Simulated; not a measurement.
# MgZn3S4: stable or not

The structure comes from a generated guess, relaxed at this level; another structure or a mixture of phases may lie lower.

Computed with DFT PBE, scalar-relativistic, plane waves, PAW. Cutoff 420 eV, Γ-centred 8×4×4 mesh (8-atom cell), Gaussian smearing of 0.02 eV, no spin polarisation.

```
Mg Zn S
1.0
     3.89266    0.00000    0.00000
     0.00000    3.89498    5.51125
     0.00000   -3.89498    5.51125
Mg Zn S
1 3 4
Direct
  0.00000 0.37518 0.37518
  0.50000 0.87470 0.37534
  0.00000 0.87464 0.87464
  0.50000 0.37534 0.87470
  0.00000 0.50260 0.99159
  0.50000 0.00018 0.00018
  0.50000 0.50578 0.50578
  0.00000 0.99159 0.50260
```

Energies over the elements count from the elements' standard structures at the same level, with no fitted energy shifts.

**Question.** These tests were run: energy against the elements; random kick, then relaxation without symmetry; phonons on a 2×1×1 q mesh; elastic tensor. What do they show?

**Answer.**

| test | result |
| --- | --- |
| energy against the elements | −0.964 eV/atom |
| random kick, then relaxation without symmetry | returns |
| phonons on a 2×1×1 q mesh | no imaginary mode on the mesh |
| elastic tensor | least eigenvalue 17 GPa |

It fails none of these tests. Whether a mixture of other phases lies lower isn't tested here.

The reference form of S is held partly by dispersion forces, which this level lacks. The kick test ran on a coarse mesh. The run for the phonons used an 8×4×4 k mesh. The run for the elastic tensor used an 8×4×4 k mesh.

Wall time of the runs, where recorded: PBE single point (8 atoms), 3.9 s; PBE cell relaxation (8 atoms), 17 s; PBE phonon run, 8.6 min; PBE elastic-constant run (8 atoms), 13 min. They ran on 4 threads of AMD EPYC 7R43 (Zen 3). The times give a sense of scale, and aren't a controlled comparison. The hosts were shared, so the times are rough. The program was a development build.
